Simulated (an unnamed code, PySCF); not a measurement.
Task: Name substances whose values fall in all of these windows: atomisation energy 110 to 140 kcal/mol (CCSD(T)/CBS(def2-TZVPP,def2-QZVPP) + [CCSDT(Q) - CCSD(T)]/def2-SVP, the unnamed code); dipole moment 2.5 to 3.6 D (PBE/def2-TZVPD, PySCF); mean static polarisability 72 to 110 bohr³ (CAM-B3LYP/def2-TZVPD, PySCF).

Result: This is not unique; one that fits is 

```json
[
 {"substance": "BiBr2 (SMILES [Br][Bi][Br], multiplicity 2)", "atomisation energy": "125.1 kcal/mol", "dipole moment": "3.15 D", "mean static polarisability": "94.9 bohr³", "conditions": "electronic, to ground-state atoms. No spin-orbit coupling; gas phase, geometry B3LYP-D3(BJ)/def2-SVP"}
]
```

Stability and synthesis are not judged here.
